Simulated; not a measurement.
**antiNiAs-structured AcC**

Method: PBE, scalar-relativistic; no spin polarisation; PAW, 600 eV, 10×10×6 k-mesh, Gaussian smearing of 0.05 eV. The datasets are the program's generated set soft_2.

```yaml
crystal:
  lattice:
    - [3.96897, 0.00000, 0.00000]
    - [-1.98449, 3.43723, 0.00000]
    - [0.00000, 0.00000, 6.46381]
  atoms:
    - { symbol: Ac, position: [0.33333, 0.66667, 0.25000] }
    - { symbol: Ac, position: [0.66667, 0.33333, 0.75000] }
    - { symbol: C, position: [0.00000, 0.00000, 0.00000] }
    - { symbol: C, position: [0.00000, 0.00000, 0.50000] }
```

This is a trial structure made by placing the elements on a prototype's sites, so it needn't be the stable form.

The run above is the reference. The same cell was run again with other input settings; several of them aren't fit for production, so the rows show the settings' effect and aren't properties of the material.

```tsv
keys changed	outcome	ΔE (meV/atom)	P (GPa)	gap on the mesh (eV)	cell moment (μB)	largest force component (eV/Å)	SCF iterations	rough core-seconds	new warnings
none (reference)	converged	0.0	0.0	metal	–	0.000	–	–	–
scf.eigensolver.kind: "davidson"; basis.precision: "f64"; hamiltonian.xc: "pbe" → "r2scan"	converged	–	0.3	metal	–	0.000	8	14	–
kpoints.mp_grid.grid: [10, 10, 6] → [5, 5, 3]; scf.lower_state_search: "standard"	converged	7.2	-0.6	metal	–	0.000	7	1.4	–
hamiltonian.dispersion: "d3bj"; hamiltonian.hubbard: {"sites": [{"species": "Ac", "l": "f", "u_eff": 3.0}], "double_counting": "fll"}; scf.occupations.method: "gaussian" → "methfessel_paxton"; scf.occupations.width: 0.05 → 0.01	converged	–	-4.1	metal	–	0.000	7	10	filled band counts differ across k points
crystal.symmetry: {"detect": false}; hamiltonian.hubbard: {"sites": [{"species": "Ac", "l": "f", "u_eff": 1.0}], "double_counting": "fll"}	converged	–	0.9	metal	–	0.000	9	60	filled band counts differ across k points
scf.eigensolver.kind: "davidson"; basis.precision: "f64"; scf.n_extra_bands: 2	converged	0.0	0.0	metal	–	0.000	9	9	–
scf.convergence.dr2_threshold: 1e-06	converged	0.0	0.0	metal	–	0.000	6	5	force scf threshold loose; stress scf threshold loose
```

These changes also left energy (to 0.1 meV/atom), pressure, gap, moment and forces as in the reference: accuracy: "high"; scf.mixing.preconditioner: "kerker".

ΔE is the energy with the smearing extrapolated to zero. It is left out where the change alters the Hamiltonian or the spin treatment. The varied runs start from atomic densities (corrected by the program's trained start where that serves), with the default search for lower states unless a row changes it.

Problem. What happens with these changes: scf.occupations.width: 0.05 → null; scf.occupations.method: "gaussian" → "tetrahedron"?

Solution. outcome converged, ΔE (meV/atom) 0.8, P (GPa) 0.0, gap on the mesh (eV) metal, largest force component (eV/Å) 0.000, SCF iterations 8, rough core-seconds 6, new warnings band table not solved further; tetrahedron derivatives may miss energy slope.

The pair part of a dispersion correction pulls inward (a three-body part mostly pushes out), and in metals and ionic crystals with large ions it often overbinds.

1 further run (cut off, refused for memory, with changed atoms or starts, or in doubt) is left out.

Of the reference: Spin–orbit coupling, which matters for such heavy elements, is left out.
